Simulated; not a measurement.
Problem. ZnSe (rock salt, Fm-3m) is relaxed with the unnamed program at the LDA level (PAW). What lattice parameters of the conventional cell result?

Solution. a = 5.213 Å.

Problem. Is it a metal or does it have a gap at this level?

Solution. No gap at this level.

This is a known high-pressure phase of the composition, computed here at zero pressure and temperature. Symmetry was held in the LDA relaxation; of distortions, only those at the zone centre were tested. Scalar-relativistic: spin–orbit coupling is off unless named, which matters more the heavier the elements.

Potentials: the later of the program's two PAW sets.
